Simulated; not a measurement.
Input:

Input:
```yaml
crystal:
  lattice:
    - [0.0, 2.8310023872, 2.8310023872]
    - [2.8310023872, 0.0, 2.8310023872]
    - [2.8310023872, 2.8310023872, 0.0]
  atoms:
    - { symbol: Mg, position: [0.0, 0.0, 0.0] }
    - { symbol: S, position: [0.25, 0.25, 0.25] }
kpoints:
  mp_grid: { grid: [9, 9, 9] }
  band_path:
    path:
      - [[0.0, 0.0, 0.0], [0.5, 0.0, 0.5], [0.625, 0.25, 0.625]]  # Γ-X-U
      - [[0.375, 0.375, 0.75], [0.0, 0.0, 0.0], [0.5, 0.5, 0.5], [0.5, 0.25, 0.75], [0.5, 0.0, 0.5]]  # K-Γ-L-W-X
      - [VBM, CBM]
    npoints: 18
hamiltonian:
  xc: r2scan
  pseudopotentials: { kind: paw }
scf:
  n_extra_bands: 8
  convergence: { dr2_threshold: 0.0000000001 }
  occupations: { method: fixed }
checkpoint: { write: static.run }
output:
  forces: true
  stress: true
  eigenvalues: true
  cutoff_correction: 700 eV
  dos:
    e_range: [-15.0, 12.0]
    de: 0.05
    nscf_kmesh: { grid: [13, 13, 13] }
    projected: { site_lists: { cell: [Mg, S] } }
```

Output (shortened):

```
Pseudopotential: Mg, paw, valence charge 10
Pseudopotential: S, paw, valence charge 6
Functional definition: r2SCAN
Crystal: 2 atoms, lattice volume = 45.379 Å³
Basis set: ecut = 500 eV, 1139 PW (Γ), exchange–correlation on 120×120×120 points (64 copies of the dense FFT grid, shifted against one another)
Bands: 16, of which v1, the nominal top of the filled ones, is band 8 counted from 1 (7 counted from 0)
Symmetry: 24 space group operations
Space group: F-43m (ITA 216), of the structure as read, at distance tolerance 3.6e-5 Å
k-points: 35 of 729 (time reversal used)
SCF iter   1: F=—  HF=-2835.486945 eV  |F-HF|=—  |Δ(HF+E_count)|=         —  Δρ=6.16e-3  dr2=6.57e-3  dr2_τ=6.88e-3  ethr=1.77e-3  ⟨swp⟩=4.6  Hψ=2734  notcnv=0  defer=205
preconditioner: auto → none
SCF iter   2: F=—  HF=-2835.513045 eV  |F-HF|=—  |Δ(HF+E_count)|=   2.61e-2  Δρ=2.38e-3  dr2=1.65e-3  dr2_τ=4.92e-5  ethr=4.10e-5  ⟨swp⟩=2.0  Hψ=1197  notcnv=0  defer=206
SCF iter   3: F=—  HF=-2835.513260 eV  |F-HF|=—  |Δ(HF+E_count)|=   2.15e-4  Δρ=5.99e-4  dr2=1.12e-4  dr2_τ=8.28e-6  ethr=1.03e-5  ⟨swp⟩=3.0  Hψ=820  notcnv=0  defer=206
SCF iter   4: F=—  HF=-2835.513255 eV  |F-HF|=—  |Δ(HF+E_count)|=   4.85e-6  Δρ=1.00e-4  dr2=3.29e-6  dr2_τ=7.15e-7  ethr=7.01e-7  ⟨swp⟩=2.0  Hψ=605  notcnv=0  defer=204
SCF iter   5: F=—  HF=-2835.513254 eV  |F-HF|=—  |Δ(HF+E_count)|=   8.22e-7  Δρ=2.01e-5  dr2=9.17e-8  dr2_τ=4.72e-9  ethr=2.06e-8  ⟨swp⟩=2.2  Hψ=647  notcnv=0  defer=94
SCF iter   6: F=—  HF=-2835.513255 eV  |F-HF|=—  |Δ(HF+E_count)|=   1.07e-6  Δρ=2.07e-6  dr2=2.79e-9  dr2_τ=1.37e-10  ethr=5.73e-10  ⟨swp⟩=2.4  Hψ=698  notcnv=0  defer=94
SCF iter   7: F=-2835.513255 eV  HF=-2835.513255 eV  |F-HF|=1.36e-12  |Δ(HF+E_count)|=  1.96e-10  Δρ=1.09e-7  dr2=4.33e-12  dr2_τ=8.57e-13  ethr=1.00e-12  ⟨swp⟩=8.1  Hψ=3337  notcnv=0
SCF 1 converged in 7 iterations: F = -2835.513255 eV  dr2 = 4.33e-12
NSCF: frozen V_eff on 16 k-points
NSCF: frozen V_eff on 16 k-points
NSCF: frozen V_eff on 16 k-points
NSCF: frozen V_eff on 8 k-points
NSCF: frozen V_eff on 5 k-points
NSCF: frozen V_eff on 8 k-points
NSCF: frozen V_eff on 6 k-points
NSCF: frozen V_eff on 2 k-points
NSCF: frozen V_eff on 8 k-points
NSCF: frozen V_eff on 4 k-points
NSCF: frozen V_eff on 6 k-points
NSCF: frozen V_eff on 4 k-points
NSCF: frozen V_eff on 6 k-points
NSCF: frozen V_eff on 4 k-points
NSCF: frozen V_eff on 129 k-points
NSCF: frozen V_eff on 84 k-points
SCF converged after 7 iterations
Free energy (F): -2835.513255 eV
Harris-Foulkes:  -2835.513255 eV  (|F-HF|=1.36e-12)
Internal energy: -2835.513255 eV  (E = F + TS)
E sigma→0 (E₀):  -2835.513255 eV
Estimated correction to a cutoff of 700 eV: -0.002440 eV
Fermi energy:    2.836387 eV
--- Per-component energies (eV) ---
  E_band       = -387.578529
  E_kinetic    = 183.454072
  E_local      = -1884.949508  (includes V_loc(G=0)·N_el)
  E_nonlocal   = 123.718115
  E_hartree    = 683.449798
  E_xc         = -119.958404
  E_vxc        = -135.364742  (∫ρ·V_xc dr)
  E_paw        = -905.825077  (= ΣΔE_a)
  E_vpaw       = -48.448351  (= ΣTr[D̂ρ^β])
  E_aug_tail   =  0.000000  (compensation charges beyond the density's cutoff)
  E_vtau       = 7.112269  (kinetic-family band-sum trace: ∫τ·v_τ [+ j·A + Jᵃ·Aᵃ] dr)
  E_ewald      = -915.266278
  E_core_change = -0.135975  (= ΣΔE_core)
  E_smearing   =  0.000000  (= −TS)
  E_closure    = 0.000000  (closes the sum)
  Σ components = -2835.513255   (vs F -2835.513255, Δ=0.00e0)
  [band-id]    e_kinetic+e_local+e_nonlocal+2·e_hartree+e_vxc+e_vpaw+e_augmentation_tail+e_vtau = -387.578548   (vs E_band -387.578529, Δ=-1.89e-5)
--- Forces (eV/Å), atoms counted from 1 ---
  atom   1  Mg     0.00000000     0.00000000     0.00000000
  atom   2  S      0.00000000     0.00000000     0.00000000
  max |Σ_I F_I| component: 1.09e-16 eV/Å
--- Stress (GPa, compression-positive) ---
        0.000019       0.000000       0.000000
        0.000000       0.000019       0.000000
        0.000000       0.000000       0.000019
  P = ⅓ Tr σ = 0.0000 GPa (0.000 kbar)
--- Band table (eV; the first three rows and the last of 35) ---
  k-point 0: bands = ["-73.6793", "-38.7806", "-38.7806", "-38.7806", "-8.9025", "2.8364", "2.8364", "2.8364", "6.9776", "11.4173", "11.4173", "11.4173", "14.2132", "14.2132", "17.5671", "17.6407"]
  k-point 1: bands = ["-73.6793", "-38.7809", "-38.7806", "-38.7806", "-8.8307", "2.2999", "2.7937", "2.7937", "7.5065", "11.2677", "11.5698", "11.5698", "13.8286", "13.8286", "16.8804", "18.3488"]
  k-point 2: bands = ["-73.6793", "-38.7817", "-38.7808", "-38.7808", "-8.6384", "1.2615", "2.6910", "2.6910", "8.3481", "11.2197", "11.6654", "11.6654", "13.7111", "13.7111", "16.0081", "19.9646"]
  k-point 34: bands = ["-73.6792", "-38.7829", "-38.7821", "-38.7816", "-7.9833", "0.4861", "1.0329", "1.6433", "8.8146", "11.1526", "11.4740", "12.7513", "15.8927", "16.7551", "18.1661", "19.1689"]
```

Cost: about 14 core-seconds (a rough figure) on shared cores.

The workflow started from a Materials Project entry (that database holds measured and hypothetical structures alike); the Crystallography Open Database copy checked does not list it. COD files the formula under space group No. 225, so this cell is another polymorph or a model. Whether it is the stable phase at ambient conditions was not checked. The cell was relaxed with r²SCAN under the symmetry of its start; its stability against distortions is not shown here.

Potentials: the later of the program's two PAW sets.

The program is a plane-wave DFT code.
